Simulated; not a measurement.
## AcSb3 in the AuCu3-type structure

Computed with an electronic-structure code (plane waves, PAW, 600 eV cutoff): PBEsol, scalar-relativistic, no spin polarisation, Γ-centred 6×6×6 mesh, 0.05 eV Gaussian smearing; PAW files: the program's generated set soft_2.

```
CELL_PARAMETERS angstrom
4.84956 0.00000 0.00000
0.00000 4.84956 0.00000
0.00000 0.00000 4.84956
ATOMIC_POSITIONS crystal
Ac 0.00000 0.00000 0.00000
Sb 0.00000 0.50000 0.50000
Sb 0.50000 0.50000 0.00000
Sb 0.50000 0.00000 0.50000
```

This is a trial structure made by placing the elements on a prototype's sites, so it needn't be the stable form.

The cell is relaxed to zero pressure at this level.

Path: Γ–X–M–Γ–R–X | R–M, with Γ = (0.000, 0.000, 0.000), X = (0.000, 0.500, 0.000), M = (0.500, 0.500, 0.000), R = (0.500, 0.500, 0.500) in reciprocal vectors of the calculation's cell.

Is it a metal or an insulator, and if it has a gap, where are the band edges on this path?

A metal: bands cross the Fermi level.

Bands as a text map, energy in eV from the Fermi level (dashes), each leg drawn with the same width:
```
  4.86 |**   ** * **** ******** * ** *** **   **  *  
  4.57 |  **     * *** **      ***  *** **  ***  *   
  4.29 |    *** ***  ** **        ** *  * *   *******
  4.00 |    * ***  *     *         *** **********    
  3.71 |    *      *****       *    **** *  *********
  3.43 |    *     **     ***   *   ** **    ****     
  3.14 |*  *    ***   *   *****   ** * *  *     *****
  2.86 | ***  **    ** * *  *  * **   * *  *  *      
  2.57 |  ** *   *   * ** ***   *     *  *       *   
  2.29 |  ***       * *  * ** *  ***** *  * *** * ***
  2.00 |  * *****         *** * *    * **  *  ***    
  1.71 |******     * **    *** *  ** **  *    *  ****
  1.43 |****  ***** *  *  *****     * * * **** *     
  1.14 |        *                *     *  *     *    
  0.86 |    *    * *                  ** *           
  0.57 |          *     ***    ** *             *    
  0.29 |     *    *                     *        *   
  0.00 |---------*-------------*-----------------*---
 -0.29 |*     *    *    **   **        * *        *  
 -0.57 | *     *****      ***    *       ***      *  
 -0.86 |  **    *   *****   * *                    **
 -1.14 |  * ****    *  * * *    *        ***         
 -1.43 |       *** * **   *             *  *       **
 -1.71 |   *  *   *        *    *                    
 -2.00 |    *   ****     **    *        *            
 -2.29 |     *      ** **                 *          
 -2.57 |     **     ****  **   ***     * *        ***
 -2.86 |    *  **  **   *        *        **     *   
        Γ      X      M      Γ      R      XR       M
```

Scalar-relativistic only: spin–orbit splittings of the heavy atoms' levels are missing.

A run of the PBEsol single point behind this (4 atoms in its input) needed 12 s of wall time on 4 threads of Arm Neoverse V1. Launch command: `dft run input.yaml --threads 4 --pin off --max-ram 4096MiB --backend cpu --events-out ev --progress --plain --runs-dir out`. The host was shared with other jobs. The program was a development build.
